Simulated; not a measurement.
Crystals of one structure type (CdI2 type), relaxed and computed with plane-wave PAW LDA.

| crystal | a (Å) | V (Å³/atom) | gap (eV) | ΔH_f (eV/atom) | B₀ by P(V) fit (GPa) |
|---|---|---|---|---|---|
| TiS2 | 3.315 | 17.28 | none | -1.40 | 42.2 |
| TiSe2 | 3.439 | 19.81 | none | -1.15 | 42.4 |
| SnS2 | 3.632 | 21.71 | 1.02 | -0.43 | 27.5 |
| HfS2 | 3.557 | 20.74 | 0.58 | -1.61 | 31.4 |

Weakly bound layers, chains or molecules computed without a dispersion correction, so cells and soft constants are ill determined: TiS2, CdI2 type; TiSe2, CdI2 type; SnS2, CdI2 type; HfS2, CdI2 type. All cells were relaxed under the symmetry of their starts (and spin orders); stability against distortions was not tested throughout. Rows with no word on spin ran without spin polarisation. Spin–orbit coupling is left out wherever it is not named.

Potentials: the later of the program's two PAW sets.

Formation energies count from the lowest solids of the elements computed at the same level, not from gases.
